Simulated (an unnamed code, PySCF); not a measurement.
**ClTl (SMILES [Cl][Tl]): values from several kinds of calculation**

```json
[
 {"quantity": "dipole moment", "value": "4.75 D", "level": "B3LYP/def2-TZVPD, PySCF", "conditions": "[1]"},
 {"quantity": "dipole moment", "value": "4.90 D", "level": "CAM-B3LYP/def2-TZVPD, PySCF", "conditions": "[1]"},
 {"quantity": "dipole moment", "value": "4.55 D", "level": "PBE/def2-TZVPD, PySCF", "conditions": "[1]"},
 {"quantity": "dipole moment", "value": "4.66 D", "level": "r2SCAN/def2-TZVPD, PySCF", "conditions": "[1]"},
 {"quantity": "highest occupied level", "value": "-7.36 eV", "level": "B3LYP/def2-TZVPD, PySCF", "conditions": "[1]"},
 {"quantity": "highest occupied level", "value": "-8.76 eV", "level": "CAM-B3LYP/def2-TZVPD, PySCF", "conditions": "[1]"},
 {"quantity": "highest occupied level", "value": "-6.49 eV", "level": "PBE/def2-TZVPD, PySCF", "conditions": "[1]"},
 {"quantity": "highest occupied level", "value": "-6.74 eV", "level": "r2SCAN/def2-TZVPD, PySCF", "conditions": "[1]"},
 {"quantity": "mean static polarisability", "value": "55.5 bohr³", "level": "B3LYP/def2-TZVPD, PySCF", "conditions": "[1]"},
 {"quantity": "mean static polarisability", "value": "54.4 bohr³", "level": "CAM-B3LYP/def2-TZVPD, PySCF", "conditions": "[1]"},
 {"quantity": "mean static polarisability", "value": "56.8 bohr³", "level": "PBE/def2-TZVPD, PySCF", "conditions": "[1]"},
 {"quantity": "mean static polarisability", "value": "55.0 bohr³", "level": "r2SCAN/def2-TZVPD, PySCF", "conditions": "[1]"},
 {"quantity": "orbital gap", "value": "5.22 eV", "level": "B3LYP/def2-TZVPD, PySCF", "conditions": "[1]"},
 {"quantity": "orbital gap", "value": "7.64 eV", "level": "CAM-B3LYP/def2-TZVPD, PySCF", "conditions": "[1]"},
 {"quantity": "orbital gap", "value": "3.99 eV", "level": "PBE/def2-TZVPD, PySCF", "conditions": "[1]"},
 {"quantity": "orbital gap", "value": "4.54 eV", "level": "r2SCAN/def2-TZVPD, PySCF", "conditions": "[1]"},
 {"quantity": "atomisation energy", "value": "102.5 kcal/mol", "level": "CCSD(T)/CBS(def2-TZVPP,def2-QZVPP) + [CCSDT(Q) - CCSD(T)]/def2-QZVPP + [CCSDTQ - CCSDT(Q)]/def2-SVP, the unnamed code", "conditions": "[2]"},
 {"quantity": "atomisation energy De", "value": "102.3 kcal/mol", "level": "CCSD(T)/CBS(def2-TZVPPD,def2-QZVPPD), the unnamed code", "conditions": "[3]"},
 {"quantity": "vertical ionisation energy (to the doublet)", "value": "9.69 eV", "level": "CCSD(T)/CBS(def2-TZVPPD,def2-QZVPPD), the unnamed code", "conditions": "[3]"}
]
```

[1] gas phase, geometry B3LYP-D3(BJ)/def2-TZVP. [2] electronic, to ground-state atoms. No spin-orbit coupling. [3] geometry B3LYP-D3(BJ)/def2-TZVP (unnamed code). Frozen core, no spin-orbit coupling.

Levels differ between rows, so values are not all on one footing.
